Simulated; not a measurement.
ThTe2I2: reading a single point

```yaml
crystal:
  lattice:
    - [3.78465, 7.09982, 0.00000]
    - [3.78465, -7.09982, 0.00000]
    - [2.77641, 0.00000, -7.13216]
  atoms:
    - { symbol: Te, position: [0.13430, 0.13430, 0.65490] }
    - { symbol: Te, position: [0.86570, 0.86570, 0.34510] }
    - { symbol: Th, position: [0.14150, 0.85850, 0.00000] }
    - { symbol: Th, position: [0.85850, 0.14150, 0.00000] }
    - { symbol: Te, position: [0.65370, 0.65370, 0.12500] }
    - { symbol: Te, position: [0.34630, 0.34630, 0.87500] }
    - { symbol: I, position: [0.43660, 0.02120, 0.25490] }
    - { symbol: I, position: [0.97880, 0.56340, 0.74510] }
    - { symbol: I, position: [0.56340, 0.97880, 0.74510] }
    - { symbol: I, position: [0.02120, 0.43660, 0.25490] }
```

Method: r2SCAN, no spin polarisation; PAW, plane waves to 500 eV, 4×4×4 Γ-centred mesh, fermi-dirac occupations (width 0.1 eV), atoms fixed.

**Question.** Is the cell too large or too small?

**Answer.** The pressure is 2.8 GPa (compression positive), so with the atoms held at these fractions the cell would first expand.

**Question.** What is the band gap?

**Answer.** The gap is 1.00 eV, indirect (the least direct gap found is 1.06 eV). A semilocal functional usually gives too small a gap.

**Question.** Is it stable against the elements?

**Answer.** -1.17 eV an atom against the elements' usual phases (free molecules for gases, crystals otherwise, with no correction for O₂ or N₂), so it is bound against them; other compounds may still compete. Relaxing would lower it.

**Question.** What do density and ELF say about some of the short contacts?

**Answer.** Te–Te at 2.72 Å: least valence density 0.46 e/Å³ and ELF 0.59 there. Th–I at 3.11 Å: least valence density 0.30 e/Å³ and ELF 0.33 there. Th–Te at 3.16 Å: least valence density 0.29 e/Å³ and ELF 0.43 there. These are pseudo-fields; inside the PAW spheres they differ from the all-electron ones.

Origin: a database entry at a rescaled volume. Caveats: no spin-orbit coupling, which can shift this gap by tenths of an eV.

Cost: the run behind this (10 atoms in its input) needed 4.1 min of wall time on one thread (processor not recorded). The program was a development build.
